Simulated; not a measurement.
Fe3GeTe2:
```
Fe3GeTe2
1.0
    4.05309     0.00000     0.00000
   -2.02655     3.51008     0.00000
    0.00000     0.00000    37.00000
Fe Ge Te
3 1 2
Direct
  0.00000   0.00000   0.53334
  0.00000   0.00000   0.46666
  0.33333   0.66667   0.50000
  0.66667   0.33333   0.50000
  0.33333   0.66667   0.56964
  0.33333   0.66667   0.43036
```
The run is spin-polarised; directions of the spins, atom by atom: ↑ ↑ ↑ 0 0 0.
The layer is periodic in x and y and isolated along z.

Relaxed with PBE. Special points in fractions of this cell's reciprocal vectors: Γ (0.000, 0.000, 0.000); M (0.500, 0.000, 0.000); K (0.333, 0.333, 0.000).

List the band energies nearest the Fermi level at these points for the unnamed program at the PBE level (PAW).

In eV from the Fermi level; about four levels below and three above (degenerate sets whole), none deeper than 8.9 eV; … stands for higher levels left out; points with the same levels are listed once.

| k | below | above |
|---|---|---|
| Γ ↑ | -2.21 -2.21 -1.24 -1.24 -1.06 | 0.13 0.35 0.35 |
| M ↑ | -1.75 -1.57 -1.34 -0.88 | 0.20 1.60 1.85 |
| K ↑ | -1.51 -0.97 -0.46 -0.11 | 2.05 2.60 … |
| Γ ↓ | -0.67 -0.67 -0.49 -0.49 | 0.41 0.75 0.75 |
| M ↓ | -1.55 -0.90 -0.81 -0.67 | 0.15 0.27 0.28 |
| K ↓ | -1.21 -0.84 -0.66 -0.22 | 0.19 0.30 0.43 |

Space group P-6m2 (Fe3GeTe2-type). The layer was typed in or built on a layer type; whether it exists free-standing was not checked. Symmetry was held in the PBE relaxation; whether a distortion lowers the energy is not shown. The final state is ferromagnetic, not a proven ground state. No Hubbard U is applied. Scalar-relativistic: spin–orbit coupling is off unless named, which matters more the heavier the elements.

Potentials: the later of the program's two PAW sets.
